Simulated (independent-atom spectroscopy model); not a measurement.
**HfTaCN: photoelectron survey**

Material: HfTaCN, density 13.831 g/cm³ (from a DFT-relaxed cell). Simulated without chemical shifts from Dirac-Slater cross sections, dipole angular factors and TPP-2M paths; analyser transmission is flat. The TPP-2M gap parameter is set to 0, which shortens the paths if the solid is an insulator. At this photon energy non-dipole terms are ignored and TPP-2M is extrapolated. Listed are full shells bound by more than 14 eV, with kinetic energy above 150 eV and area above 1 % of the strongest (a doublet is listed only if both partners pass the cuts on binding and kinetic energy, and then whole if its stronger partner passes 1 %); Auger lines and the 2s levels of N, O and F are left out, and shallow levels are bands in real solids.

Conditions: photon energy 9251.7 eV, 45° between source and analyser.

| binding energy (eV) | assignment | relative intensity |
| --- | --- | --- |
| 21.6 | Ta 4f7/2 | 1.0 |
| 23.5 | Ta 4f5/2 | 0.85 |
| 29.9 | Hf 5p3/2 | 3.5 |
| 32.7 | Ta 5p3/2 | 3.9 |
| 38.0 | Hf 5p1/2 | 2.3 |
| 42.2 | Ta 5p1/2 | 2.5 |
| 64.2 | Hf 5s | 2.5 |
| 69.7 | Ta 5s | 2.7 |
| 211.5 | Hf 4d5/2 | 14.4 |
| 220.0 | Hf 4d3/2 | 10.8 |
| 226.4 | Ta 4d5/2 | 15.7 |
| 237.9 | Ta 4d3/2 | 11.8 |
| 380.7 | Hf 4p3/2 | 25.3 |
| 400.9 | Ta 4p3/2 | 26.6 |
| 401.6 | N 1s | 1.4 |
| 438.2 | Hf 4p1/2 | 15.4 |
| 463.4 | Ta 4p1/2 | 16.2 |
| 538.0 | Hf 4s | 13.9 |
| 563.4 | Ta 4s | 14.4 |
| 1662.0 | Hf 3d5/2 | 64.1 |
| 1716.0 | Hf 3d3/2 | 47.4 |
| 1735.0 | Ta 3d5/2 | 68.8 |
| 1793.0 | Ta 3d3/2 | 50.9 |
| 2107.0 | Hf 3p3/2 | 96.4 |
| 2194.0 | Ta 3p3/2 | 100.0 |
| 2365.0 | Hf 3p1/2 | 55.8 |
| 2469.0 | Ta 3p1/2 | 57.6 |
| 2601.0 | Hf 3s | 43.4 |
| 2708.0 | Ta 3s | 44.1 |

**Question.** How do the shares of the listed intensity compare with the atomic fractions?

**Answer.** Ta: 51.3 % of the intensity, 25.0 % of the atoms; Hf: 48.6 % of the intensity, 25.0 % of the atoms; N: 0.2 % of the intensity, 25.0 % of the atoms. Subshell cross sections and mean free paths differ from peak to peak. No peak is listed for C (not excited, outside the range or under the cut).
